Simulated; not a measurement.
## Data sheet: ZrO2 (DFT)

ZrO2:
```yaml
crystal:
  lattice:
    - [5.28661, 0.00000, 0.00000]
    - [0.00000, 5.07283, 0.00000]
    - [0.00000, 0.00000, 5.09834]
  atoms:
    - { symbol: Zr, position: [0.96942, 0.73354, 0.75119] }
    - { symbol: Zr, position: [0.03058, 0.26646, 0.25119] }
    - { symbol: Zr, position: [0.46942, 0.26646, 0.75119] }
    - { symbol: Zr, position: [0.53058, 0.73354, 0.25119] }
    - { symbol: O, position: [0.63412, 0.93226, 0.89285] }
    - { symbol: O, position: [0.36588, 0.06774, 0.39285] }
    - { symbol: O, position: [0.13412, 0.06774, 0.89285] }
    - { symbol: O, position: [0.86588, 0.93226, 0.39285] }
    - { symbol: O, position: [0.77055, 0.46364, 0.99996] }
    - { symbol: O, position: [0.22945, 0.53636, 0.49996] }
    - { symbol: O, position: [0.27055, 0.53636, 0.99996] }
    - { symbol: O, position: [0.72945, 0.46364, 0.49996] }
```

Space group Pca2_1 (No. 29); conventional cell a = 5.287 Å, b = 5.073 Å, c = 5.098 Å, α = 90.00°, β = 90.00°, γ = 90.00°.

Method: the unnamed program at the r²SCAN level (PAW). The cell and atoms are relaxed at this level. Other levels are named where they apply.

**Cell and energy**

```
Item                                                           Value
-----------------------------------------------------  -------------
Volume per atom                                             11.39 Å³
Density                                                   5.99 g/cm³
Formation energy from the elements (no fitted shifts)  -3.70 eV/atom
```

**Electronic structure**

```
Property                                                                                                                       Value
----------------------------------------  ------------------------------------------------------------------------------------------
Band gap                                                                                                          4.40 eV (indirect)
Valence-band maximum                                                                                                            at Γ
Conduction-band minimum                   off the standard path, at k = (0.260, 0.422, 0.380) in fractions of the reciprocal vectors
Smallest direct gap on the standard path                                                                                     4.52 eV
Electron effective mass                                                                          1.2, 2.3, 3.7 mₑ (principal values)
Hole effective mass                                                                               1.0, 2.0, 13 mₑ (principal values)
HSE06 gap on the r²SCAN cell                                                                                                 5.50 eV
Gap with spin–orbit coupling                                                                                                 4.38 eV
```

**Mechanics**

```
Quantity                                                                                                                                                  Result
-----------------------------------------------------------  ---------------------------------------------------------------------------------------------------
Elastic constants (relaxed ions, GPa)                        C11 = 356, C22 = 388, C33 = 381, C12 = 136, C13 = 103, C23 = 126, C44 = 86.2, C55 = 84.1, C66 = 122
Mechanical stability                                                                                                      stable (all eigenvalues of C positive)
Hill bulk and shear moduli                                                                                                                       206 and 107 GPa
Young's modulus                                                                                                                                          273 GPa
Poisson's ratio                                                                                                                                             0.28
Debye temperature from the elastic constants                                                                                                               623 K
Piezoelectric stress constants (proper, relaxed ions, C/m²)                                       e15 = -0.30, e24 = 0.74, e31 = -1.95, e32 = -1.91, e33 = -1.49
```

**Dielectric response**

```
Item                                                                               Result
--------------------------------------------------------  -------------------------------
Electronic dielectric constant ε∞ (DFPT)                  4.92 (xx), 5.22 (yy), 4.97 (zz)
Static dielectric constant ε0 (ions relaxed, cell fixed)  21.9 (xx), 28.1 (yy), 27.6 (zz)
Born charges (a third of the trace)                          Zr +5.38, O -2.73 to -2.65 e
```

**Phonons**

```
Item                                                                Result
--------------------------------------------------  ----------------------
Highest zone-centre frequency (without LO–TO term)               21.70 THz
Zone-centre stability                               no imaginary mode at Γ
```

**Charges**

```
Quantity                              Value
-------------  ----------------------------
Bader charges  Zr +2.69, O -1.35 to -1.34 e
```

The cell was relaxed with r²SCAN under the symmetry of its start. No spin polarisation was allowed. Signs of piezoelectric constants follow the polarity of the cell as given. The references are the lowest solids computed at this level, not always the standard phases (solids in place of the gases). Scalar-relativistic: spin–orbit coupling is off unless named, which matters more the heavier the elements.

Potentials: the later of the program's two PAW sets.
